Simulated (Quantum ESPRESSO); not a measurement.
Field gradients of LaF₃ from PBE PAW (JTH datasets; density from pw.x of a modified build of Quantum ESPRESSO, gradients reconstructed from it by a script). The input of pw.x:

```
&CONTROL
  calculation = 'scf'
  prefix = 'x'
  pseudo_dir = './pseudo'
  outdir = './out'
  tprnfor = .true.
/
&SYSTEM
  ibrav = 0
  nat = 8
  ntyp = 2
  ecutwfc = 60
  ecutrho = 240
  occupations = 'fixed'
  nbnd = 36
/
&ELECTRONS
  conv_thr = 1e-11
/
ATOMIC_SPECIES
La 138.905 La.GGA_PBE-JTH.UPF
F 18.998 F.GGA_PBE-JTH.UPF
CELL_PARAMETERS angstrom
    4.147999837664     0.000000000000     0.000000000000
   -2.073999918832     3.592273234311     0.000000000000
    0.000000000000     0.000000000000     7.354000000000
ATOMIC_POSITIONS crystal
La     0.333333000000     0.666667000000     0.250000000000
La     0.666666333333     0.333333666667     0.750000000000
F     -0.000000333333     0.000000333333     0.250000000000
F     -0.000000333333     0.000000333333     0.750000000000
F      0.333333000000     0.666667000000     0.579729757900
F      0.666666333333     0.333333666667     0.079729757900
F      0.333333000000     0.666667000000     0.920270242100
F      0.666666333333     0.333333666667     0.420270242100
K_POINTS automatic
6 6 3 0 0 0
```
The cell was made here from an entry of the Crystallography Open Database (unchecked): atoms relaxed with PBE in the measured cell (PBE without dispersion, pw.x of Quantum ESPRESSO, symmetry kept).  Stability against distortions was not tested. The run has no spin polarisation.

Vzz is the sum of three terms, each taken along its main axis: the smooth valence density, the ions (nucleus and frozen core) with the augmentation charges of all other spheres, and the all-electron minus smooth density in the atom's own sphere. The split hangs on the datasets.  Cores are frozen. Against all-electron runs on small test molecules, this scheme's |Vzz| missed by −6 to +4 % (−29 % in KF) on F. La had no test against all-electron runs. Spin–orbit coupling is left out, a limit on La.

| site | smooth valence density | ions and other spheres | own sphere | Vzz (a.u.) |
|---|---|---|---|---|
| La (atoms 1, 2) | 0.038 | -0.036 | (withheld) | (withheld) |
| F1 (atoms 3, 4) | 0.318 | -0.373 | (withheld) | (withheld) |
| F2 (atoms 5, 6, 7, 8) | -0.154 | 0.170 | (withheld) | (withheld) |

Task: Some entries are withheld; supply them.

Result: 
- La (atoms 1, 2), own sphere: -0.205
- La (atoms 1, 2), Vzz (a.u.): -0.204
- F1 (atoms 3, 4), own sphere: -0.198
- F1 (atoms 3, 4), Vzz (a.u.): -0.253
- F2 (atoms 5, 6, 7, 8), own sphere: 0.040
- F2 (atoms 5, 6, 7, 8), Vzz (a.u.): 0.057
